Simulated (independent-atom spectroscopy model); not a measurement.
Calculated thin-foil intensities (RBEB ionisation, xraylib yields and rates) for an ideal detector. Only a fixed set of main lines is modelled (Kα, Kβ; from Sc Lℓ, Lη, Lα, Lβ1-4,6,15, Lγ1-3; from Gd Mα and Mβ, which are rough), and Siegbahn partners within 80 eV are merged at their weighted mean. Lines under 0.5 % are left out. Conditions: 300 keV beam, spectrum up to 20 keV.

Q: Every element of the compound shows at least one peak. Which elements are present, and in what ratio?

```
energy (keV)  relative intensity
       0.183                28.2
       0.678                 6.9
       0.693                 1.8
       0.776                78.8
       0.791                22.6
       0.866                 4.4
       4.453                0.93
       5.031                23.5
       5.489                10.4
       5.497                 1.6
       5.593                 2.4
       5.851                 3.9
       6.327                 1.7
       6.610                0.93
       6.925               100.0
       7.649                13.5
```

In this model the signal per atom, relative to the largest, is 0.282 for the peak at 0.183, 1.00 for the peak at 6.925, 0.942 for the peak at 5.031.

A: PrCo₄B₄. Assignments: 0.183 B Kα1,2, 0.678 Co Lℓ, 0.693 Co Lη, 0.776 Co Lα1,2, 0.791 Co Lβ1, 0.866 Co Lβ3,4, 4.453 Pr Lℓ, 5.031 Pr Lα1,2, 5.489 Pr Lβ1, 5.497 Pr Lβ4, 5.593 Pr Lβ3, 5.851 Pr Lβ2,15, 6.327 Pr Lγ1, 6.610 Pr Lγ2,3, 6.925 Co Kα1,2, 7.649 Co Kβ1,3. Intensity over signal per atom gives B 28.2/0.282 ≈ 100, Co 100.0/1.00 ≈ 100, Pr 23.5/0.942 ≈ 25, in the ratio 4 : 4 : 1.
